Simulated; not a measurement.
An unnamed-code run. Input:

Unnamed-code input:
```yaml
crystal:
  lattice:
    - [4.8074432925, 0.0, 0.0]
    - [-2.4037216462, 4.1633680185, 0.0]
    - [0.0, 0.0, 6.5956479023]
  atoms:
    - { symbol: Ta, position: [0.0, 0.5, 0.1666666667] }
    - { symbol: Ta, position: [0.5, 0.0, 0.5] }
    - { symbol: Ta, position: [0.5, 0.5, 0.8333333333] }
    - { symbol: Si, position: [0.8412426219, 0.6824852438, 0.5] }
    - { symbol: Si, position: [0.1587573781, 0.8412426219, 0.8333333333] }
    - { symbol: Si, position: [0.3175147562, 0.1587573781, 0.1666666667] }
    - { symbol: Si, position: [0.1587573781, 0.3175147562, 0.5] }
    - { symbol: Si, position: [0.8412426219, 0.1587573781, 0.8333333333] }
    - { symbol: Si, position: [0.6824852438, 0.8412426219, 0.1666666667] }
kpoints:
  mp_grid: { grid: [10, 10, 6] }
  band_path:
    path:
      - [[0.0, 0.0, 0.0], [0.5, 0.0, 0.0], [0.3333333333, 0.3333333333, 0.0], [0.0, 0.0, 0.0], [0.0, 0.0, 0.5], [0.5, 0.0, 0.5], [0.3333333333, 0.3333333333, 0.5], [0.0, 0.0, 0.5]]  # Γ-M-K-Γ-A-L-H-A
      - [[0.5, 0.0, 0.5], [0.5, 0.0, 0.0]]  # L-M
      - [[0.3333333333, 0.3333333333, 0.5], [0.3333333333, 0.3333333333, 0.0]]  # H-K
    npoints: 12
basis: { xc_grid: 2 }
hamiltonian:
  xc: pbe
  pseudopotentials: { paw: { folder: ./paw }, kind: paw }
scf:
  n_extra_bands: 18
  convergence: { dr2_threshold: 0.0000000001 }
  occupations: { method: gaussian, width: 0.05 }
checkpoint: { write: metal.run }
output:
  forces: true
  stress: true
  eigenvalues: true
  cutoff_correction: 700 eV
  dos:
    e_range: [-15.0, 12.0]
    de: 0.05
    nscf_kmesh: { grid: [15, 15, 10] }
    projected: { site_lists: { cell: [Si, Ta] } }
```

Output (shortened):

```
Pseudopotentials: kind: paw
Pseudopotential: Ta, paw, valence charge 13
Pseudopotential: Si, paw, valence charge 4
Functional definition: PBE
Crystal: 9 atoms, lattice volume = 132.013 Å³
Basis set: ecut = 420 eV, 2555 PW (Γ), exchange–correlation on 72×72×90 points (8 copies of the dense FFT grid, shifted against one another)
Bands: 50, of which v1, the nominal top of the filled ones, is band 32 counted from 1 (31 counted from 0)
Symmetry: 12 space group operations
Space group: P6222 (ITA 180), of the structure as read, at distance tolerance 5.1e-5 Å
k-points: 56 of 600 (time reversal used)
Initial density: superposition of atomic densities (chi_scale 0.1, normalization cell, long waves kept (reshape's long-wave potential 0.00 eV rms))
Initial wavefunctions: pseudopotential atomic-orbital guess
Eigensolver: davidson
Functional: x = pbe(κ = 0.804, μ = 0.2195149727645171), c = pbe(β = 0.06672455060314922)
SCF iter   1: F=—  HF=-33619.326681 eV  |F-HF|=—  |Δ(HF+E_count)|=         —  Δρ=3.52e-2  dr2=1.58e0  ethr=3.10e-3  ⟨swp⟩=6.2  Hψ=13089  notcnv=0  defer=220
all-band conjugate gradients solve this SCF's bands
preconditioner: auto → Resta (q_TF=auto, 2.412 Å⁻¹)
SCF iter   2: F=—  HF=-33619.019185 eV  |F-HF|=—  |Δ(HF+E_count)|=   3.07e-1  Δρ=2.11e-2  dr2=5.44e-1  ethr=2.52e-3  ⟨swp⟩=2.0  Hψ=3462  notcnv=0  defer=450
SCF iter   3: F=—  HF=-33618.861379 eV  |F-HF|=—  |Δ(HF+E_count)|=   1.58e-1  Δρ=1.42e-3  dr2=2.01e-3  ethr=8.64e-4  ⟨swp⟩=2.0  Hψ=3585  notcnv=0  defer=666
SCF iter   4: F=—  HF=-33618.861245 eV  |F-HF|=—  |Δ(HF+E_count)|=   1.35e-4  Δρ=1.86e-4  dr2=5.88e-5  ethr=3.19e-6  ⟨swp⟩=2.6  Hψ=3677  notcnv=0  defer=666
SCF iter   5: F=—  HF=-33618.861373 eV  |F-HF|=—  |Δ(HF+E_count)|=   1.28e-4  Δρ=2.23e-5  dr2=3.89e-7  ethr=9.34e-8  ⟨swp⟩=2.0  Hψ=3178  notcnv=0  defer=666
SCF iter   6: F=—  HF=-33618.861371 eV  |F-HF|=—  |Δ(HF+E_count)|=   1.31e-6  Δρ=3.34e-6  dr2=1.09e-8  ethr=6.18e-10  ⟨swp⟩=2.9  Hψ=3823  notcnv=0  defer=666
SCF iter   7: F=—  HF=-33618.861371 eV  |F-HF|=—  |Δ(HF+E_count)|=   3.30e-9  Δρ=4.17e-7  dr2=2.52e-10  ethr=1.73e-11  ⟨swp⟩=2.4  Hψ=3053  notcnv=0  defer=666
SCF iter   8: F=-33618.861371 eV  HF=-33618.861371 eV  |F-HF|=7.28e-12  |Δ(HF+E_count)|=  1.46e-11  Δρ=5.19e-8  dr2=2.37e-12  ethr=1.00e-12  ⟨swp⟩=11.6  Hψ=14965  notcnv=0
SCF 1 converged in 8 iterations: F = -33618.861371 eV  dr2 = 2.37e-12
NSCF: frozen V_eff on 111 k-points
NSCF: frozen V_eff on 162 k-points
SCF converged after 8 iterations
Free energy (F): -33618.861371 eV
Harris-Foulkes:  -33618.861371 eV  (|F-HF|=7.28e-12)
Internal energy: -33618.858211 eV  (E = F + TS)
E sigma→0 (E₀):  -33618.859791 eV
Entropy (-TS):   -0.003161 eV (-0.351 meV/atom)
Estimated correction to a cutoff of 700 eV: -0.005411 eV
Fermi energy:    14.927008 eV
--- Per-component energies (eV) ---
  E_band       = -273.625360
  E_kinetic    = 1441.080937
  E_local      = -2342.338991  (includes V_loc(G=0)·N_el)
  E_nonlocal   = 98.685766
  E_hartree    = 924.332780
  E_xc         = -1312.355733
  E_vxc        = -1001.047022  (∫ρ·V_xc dr)
  E_paw        = -27982.999874  (= ΣΔE_a)
  E_vpaw       = -318.672060  (= ΣTr[D̂ρ^β])
  E_aug_tail   = 0.000504  (compensation charges beyond the density's cutoff)
  E_ewald      = -4445.263600
  E_smearing   = -0.003161  (= −TS)
  E_closure    = 0.000000  (closes the sum)
  Σ components = -33618.861371   (vs F -33618.861371, Δ=0.00e0)
  [band-id]    e_kinetic+e_local+e_nonlocal+2·e_hartree+e_vxc+e_vpaw+e_augmentation_tail = -273.625307   (vs E_band -273.625360, Δ=5.30e-5)
--- Forces (eV/Å), atoms counted from 1 ---
  atom   1  Ta     0.00000000     0.00000000     0.00000000
  atom   2  Ta     0.00000000     0.00000000     0.00000000
  atom   3  Ta     0.00000000     0.00000000     0.00000000
  atom   4  Si     0.00000000     0.00000329     0.00000000
  atom   5  Si    -0.00000285     0.00000165     0.00000000
  atom   6  Si    -0.00000285    -0.00000165     0.00000000
  atom   7  Si     0.00000000    -0.00000329     0.00000000
  atom   8  Si     0.00000285    -0.00000165     0.00000000
  atom   9  Si     0.00000285     0.00000165     0.00000000
  max |Σ_I F_I| component: 1.83e-16 eV/Å
--- Stress (GPa, compression-positive) ---
        0.003516       0.000000       0.000000
        0.000000       0.003516       0.000000
        0.000000       0.000000       0.001028
  P = ⅓ Tr σ = 0.0027 GPa (0.027 kbar)
  The stress holds the Pulay correction. Without it, at fixed plane waves, as pw.x and ABINIT print it: P = -0.0169 GPa
  The stress includes an estimate of the error left by incomplete SCF convergence (largest component  0.0000 GPa; it does not cover the PAW one-centre terms).
--- Band table (eV; the first three rows and the last of 56) ---
  k-point 0: bands = ["-52.7948", "-52.7805", "-52.7805", "-19.4512", "-19.4444", "-19.4444", "-19.3818", "-19.3818", "-19.2900", "-19.2867", "-19.2867", "-19.2866", "1.6140", "4.9070", "4.9070", "8.4255", "8.9307", "8.9307", "9.1279", "9.1279", "10.1027", "11.0965", "11.0965", "11.4615", "12.3654", "12.3654", "12.4346", "12.4346", "12.4587", "12.7450", "12.7450", "13.4191", "15.6442", "17.8324", "17.8324", "18.2445", "18.3798", "18.4065", "18.7313", "18.7313", "18.8450", "18.8450", "19.2039", "19.5341", "19.5341", "19.9027", "19.9027", "20.3260", "20.6298", "20.6298"]
  k-point 1: bands = ["-52.7942", "-52.7836", "-52.7780", "-19.4691", "-19.4467", "-19.4129", "-19.3846", "-19.3841", "-19.2994", "-19.2967", "-19.2885", "-19.2715", "1.7219", "4.0357", "5.7764", "8.5169", "8.6617", "9.0310", "9.2489", "9.4882", "10.0687", "10.2353", "10.8498", "11.1651", "12.2121", "12.4513", "12.5705", "12.6811", "12.7276", "12.8269", "13.2716", "13.3663", "16.0094", "17.2338", "17.7887", "18.1765", "18.4043", "18.4073", "18.6433", "18.7986", "18.8630", "19.0254", "19.1012", "19.1300", "19.8971", "19.9492", "20.0108", "20.0251", "20.3700", "21.3793"]
  k-point 2: bands = ["-52.7925", "-52.7869", "-52.7763", "-19.4849", "-19.4339", "-19.3969", "-19.3871", "-19.3782", "-19.3158", "-19.3033", "-19.2934", "-19.2602", "2.0402", "3.2318", "6.5594", "8.4848", "8.7785", "9.1433", "9.1525", "9.5570", "9.9696", "10.2233", "10.2682", "10.5623", "12.1758", "12.3880", "12.5241", "12.6940", "12.7980", "12.9648", "13.2537", "14.6927", "16.5449", "17.3981", "17.4160", "17.8182", "18.3103", "18.3388", "18.5422", "18.7895", "18.8166", "18.9787", "19.1416", "19.3318", "19.4443", "19.6171", "20.1567", "20.1582", "20.2810", "21.2977"]
  k-point 55: bands = ["-52.7899", "-52.7838", "-52.7819", "-19.4883", "-19.4609", "-19.4600", "-19.3697", "-19.3558", "-19.3121", "-19.2842", "-19.2829", "-19.2639", "4.3884", "4.4285", "5.1135", "5.9373", "6.0537", "7.1333", "9.7013", "9.7669", "10.3765", "10.5443", "12.0903", "12.1283", "12.3079", "12.3765", "12.3792", "12.5062", "13.9105", "14.3621", "14.5251", "14.8753", "15.9085", "16.4848", "16.5899", "17.1517", "17.2787", "17.9716", "18.0326", "18.3593", "18.4873", "18.6087", "18.8755", "19.3020", "19.8525", "20.2300", "20.7449", "20.9451", "21.3114", "21.3406"]
  band table: 50 of 50 bands, residual norms ≤ 1.0e-3 eV
```

Cost: about 3 core-minutes (a rough figure) on shared cores.

Space group P6_222. The PBE relaxation kept the symmetry of its start. No spin polarisation was allowed. Scalar-relativistic: spin–orbit coupling is off unless named, which matters more the heavier the elements.

Potentials: the earlier of the program's two PAW sets.

The unnamed code is a plane-wave DFT program.
